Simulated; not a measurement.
MgVOF$_{2}$: what changed settings do

All trials start from this input:

```yaml
crystal:
  lattice:
    - [3.161622738, 0.0, 0.0]
    - [-6.46805e-05, 4.1238400973, 0.0]
    - [-1.545560856, -2.0539687034, 4.8385784378]
  atoms:
    - { symbol: Mg, position: [0.32893, 0.329318, 0.65603] }
    - { symbol: V, position: [0.997743, 0.001333, 0.001436], spin: 2.0 }
    - { symbol: O, position: [0.94958, 0.452182, 0.9028] }
    - { symbol: F, position: [0.339374, 0.841037, 0.67979] }
    - { symbol: F, position: [0.655206, 0.161843, 0.322444] }
basis:
  ecutwfc: 420
kpoints:
  mp_grid: { grid: [6, 4, 4] }
hamiltonian:
  xc: pbe
scf:
  occupations: { method: gaussian, width: 0.1 }
  lower_state_search: "off"
output:
  forces: true
  stress: true
  eigenvalues: true
  populations: true
magnetization:
  spin_polarized: true
```

Command:

```bash
dft run input.yaml --threads 1 --pin off --max-ram 1331MiB --backend cpu --events-out ev --progress --plain --runs-dir out
```

The run converges in 16 SCF iterations on 52 irreducible k-points: pressure -2.41 GPa, largest force 0.214 eV/Å, no gap, cell moment 3.00 μB.

Settings here are deliberately varied, not converged. Each trial's input is given as a difference from the reference's; energies are extrapolated to zero smearing where there is one, and pressure is positive in compression.

Trial 1:

```diff
 crystal:
   atoms:
-    - { symbol: V, position: [0.997743, 0.001333, 0.001436], spin: 2.0 }
+    - { symbol: V, position: [0.997743, 0.001333, 0.001436], spin: 2.45 }
 basis:
-  ecutwfc: 420
+  ecutwfc: "28 Ry"
 kpoints:
-  mp_grid: { grid: [6, 4, 4] }
+  mp_grid: { kspacing: 1.3 }
 scf:
-  occupations: { method: gaussian, width: 0.1 }
+  occupations: { method: cold, width: 0.034 }
+  n_extra_bands: 0
+  convergence: { dr2_threshold: "1e-9 eV" }
+  max_iter: 63
 output:
+  dos: { projected: true }
```

The program refuses the input:

```text
Error: inconsistent input (scf.n_extra_bands): n_bands = 22 cannot host the net starting moment |Σ_I m_I| = 2.4500 μB: with N_el = 43 the majority spin channel must hold (N_el + |M|)/2 = 22.7250 electrons at no more than one per band — at least 23 bands (22 bands cap the reachable moment at 2·n_bands − N_el = 1.0000 μB) …
```

Next try, with these keys changed back:

```diff
 scf:
-  n_extra_bands: 0
```

The run converges in 17 SCF iterations on 4 irreducible k-points: energy 68.8 meV per atom above the reference, pressure -1.87 GPa, largest force 0.405 eV/Å, no gap, cell moment 3.00 μB. It warns that the cutoff lies under the recommended one, 420 eV for these potentials; that the state wasn't tested for a lower one; that the SCF threshold is loose for the stress.

Trial 2:

```diff
 crystal:
   atoms:
-    - { symbol: V, position: [0.997743, 0.001333, 0.001436], spin: 2.0 }
+    - { symbol: V, position: [0.997743, 0.001333, 0.001436], spin: 2.45 }
 kpoints:
-  mp_grid: { grid: [6, 4, 4] }
+  mp_grid: { grid: [2, 2, 1] }
```

The run converges in 17 SCF iterations on 4 irreducible k-points: energy 52.4 meV per atom above the reference, pressure -1.82 GPa, largest force 0.352 eV/Å, no gap, cell moment 3.00 μB.

Trial 3:

```diff
 crystal:
   atoms:
-    - { symbol: V, position: [0.997743, 0.001333, 0.001436], spin: 2.0 }
+    - { symbol: V, position: [0.997743, 0.001333, 0.001436], spin: 2.45 }
 kpoints:
-  mp_grid: { grid: [6, 4, 4] }
+  mp_grid: { grid: [2, 1, 1] }
 scf:
-  occupations: { method: gaussian, width: 0.1 }
+  occupations: { method: tetrahedron_uncorrected }
```

The run converges in 22 SCF iterations on 2 irreducible k-points: energy 248 meV per atom above the reference, pressure 0.77 GPa, largest force 1.637 eV/Å, gap on the sampled k-points 0.14 eV (the reference is a metal, so it comes from the sampling or the changed settings), cell moment 3.00 μB. It warns that the printed bands weren't solved further after the SCF.

Trial 4 (volume scaled):

```diff
 crystal:
   lattice:
-    - [3.161622738, 0.0, 0.0]
-    - [-6.46805e-05, 4.1238400973, 0.0]
-    - [-1.545560856, -2.0539687034, 4.8385784378]
+    - [3.5536350749, 0.0, 0.0]
+    - [-7.27003e-05, 4.6351585965, 0.0]
+    - [-1.7371962828, -2.3086420588, 5.4385179618]
   atoms:
-    - { symbol: V, position: [0.997743, 0.001333, 0.001436], spin: 2.0 }
+    - { symbol: V, position: [0.997743, 0.001333, 0.001436], spin: 2.45 }
 kpoints:
-  mp_grid: { grid: [6, 4, 4] }
+  mp_grid: { kspacing: 0.83 }
 hamiltonian:
+  dispersion: d3bj
 scf:
+  max_iter: 80
+  convergence: { dr2_threshold: "1e-7 eV" }
+accuracy: medium
```

The run converges in 19 SCF iterations on 8 irreducible k-points: pressure -18.68 GPa, largest force 1.187 eV/Å, no gap, cell moment 3.00 μB. It warns that the SCF threshold is loose for the stress.

Trial 5:

```diff
 crystal:
   atoms:
-    - { symbol: V, position: [0.997743, 0.001333, 0.001436], spin: 2.0 }
+    - { symbol: V, position: [0.997743, 0.001333, 0.001436], spin: 2.45 }
 basis:
-  ecutwfc: 420
+  ecutwfc: 40
 scf:
+  max_iter: 90
```

The run converges in 20 SCF iterations on 52 irreducible k-points: energy 398 eV per atom above the reference, pressure -2431 GPa (unreliable at so low a cutoff), largest force 21.508 eV/Å (unreliable too), no gap, cell moment 0.00 μB. It warns that the cutoff lies under the recommended one, 420 eV for these potentials; that the starting moments were lost.

Wall time of the runs with 5 atoms in the input, where recorded: PBE single point (5 runs), 4.6 to 58 s each; PBE+D3(BJ) single point, 15 s. They ran on one thread (processor not recorded). This isn't a like-for-like benchmark. The program was a development build.
